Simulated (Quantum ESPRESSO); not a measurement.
## How field gradients follow strain in ScTa(PbO$_{3}$)$_{2}$ (Fm-3m)

```
Pb2ScTaO6
1.0
    0.00000     4.10525     4.10525
    4.10525     0.00000     4.10525
    4.10525     4.10525     0.00000
Sc Ta Pb O
1 1 2 6
Cartesian
  0.00000   0.00000   0.00000
  4.10525   4.10525   4.10525
  2.05263   2.05263   2.05263
  6.15788   6.15788   6.15788
  4.10525   4.10525   2.10337
  4.10525   4.10525   6.10714
  2.10337   4.10525   4.10525
  6.10714   4.10525   4.10525
  4.10525   2.10337   4.10525
  4.10525   6.10714   4.10525
```
The geometry is a computed Materials Project entry, not a measured one. It is ScTa(PbO3)2 in Fm-3m; whether this form has been observed was not checked. Stability against distortions was not tested. Forces on the atoms reach 0.10 eV/Å at this level. The run has no spin polarisation.

Isotropic strain: all lattice vectors are scaled together, so the volume changes by about three times as much; fractional positions kept.

Method: field gradients by PBE PAW (JTH datasets; density from pw.x of a modified build of Quantum ESPRESSO, gradients reconstructed from it by a script), 22.5 Ha, k-mesh 5×5×5 through Γ. Values are those of the named site's first atom. Cores are frozen. Against all-electron runs on small test molecules, this scheme's |Vzz| missed by −11 % on Sc, −2 to +6 % on O. Ta, Pb had no test against all-electron runs. Spin–orbit coupling is left out, a limit on Ta, Pb.

Unchanged cell: Vzz O (a.u.) = -0.150.

Question: How do these values move along the path (lattice scale factor: 0.98, 1.02)?

Answer: 
```tsv
lattice scale factor	Vzz O (a.u.)
0.98	-0.228
1	-0.150
1.02	-0.076
```
